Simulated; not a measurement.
With plane-wave PAW PBEsol, SiGe in the orthorhombic phase (Pmma; Si on 2e, Ge on 2f) relaxes to a = 3.920 Å, b = 3.926 Å, c = 5.534 Å. Si has 4 nearest neighbours from 2.37 Å (tetrahedral); Ge has 4 nearest neighbours from 2.40 Å (tetrahedral). Its formation energy from the elements is 0.013 eV/atom, with no fitted shifts.

The Kohn–Sham gap is 0.27 eV (indirect). Gap from PBEsol with spin–orbit coupling: 0.23 eV. Electrons at the band edge weigh 0.30, 0.42, 0.62 mₑ (principal values). The hole mass is 0.058, 0.23, 2.0 mₑ (principal values).

The bulk modulus is 81.1 GPa. The elastic constants imply a Debye temperature near 449 K. Without the LO–TO term the highest mode at Γ lies at 480 cm^-1.

The start of the workflow was typed in or built on a structure type; neither database checked (COD, Materials Project) lists it. Its standing as an ambient phase is unchecked. The cell was relaxed with PBEsol under the symmetry of its start; whether a distortion lowers the energy is not shown. The references are the lowest solids computed at this level, not always the standard phases. Spin–orbit coupling is left out wherever it is not named.

Potentials: the earlier of the program's two PAW sets. The files were generated under PBE; for other functionals the program regenerates the frozen cores, and for LDA and PBEsol the local potential too.
